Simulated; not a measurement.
ReW (CsCl type), relaxed and computed with several functionals (plane waves, PAW).

```json
[
 {"functional": "r²SCAN", "a (Å)": "3.131", "ΔH_f (eV/atom)": "0.06", "B₀ by P(V) fit (GPa)": "351"},
 {"functional": "PBEsol", "a (Å)": "3.118", "ΔH_f (eV/atom)": "0.10", "B₀ by P(V) fit (GPa)": "353"},
 {"functional": "PBE", "a (Å)": "3.147", "ΔH_f (eV/atom)": "0.09", "B₀ by P(V) fit (GPa)": "330"}
]
```

Constructed cells (a structure type filled with these elements, in neither database checked): ReW, CsCl type. All cells were relaxed under the symmetry of their starts (and spin orders); stability against distortions was not tested throughout. Rows with no word on spin ran without spin polarisation. Spin–orbit coupling is left out wherever it is not named.

Potentials: the earlier of the program's two PAW sets. The files were generated under PBE; for other functionals the program regenerates the frozen cores, and for LDA and PBEsol the local potential too.

The program is a plane-wave DFT code.

Formation energies count from the lowest solids of the elements computed at the same level, not from gases.
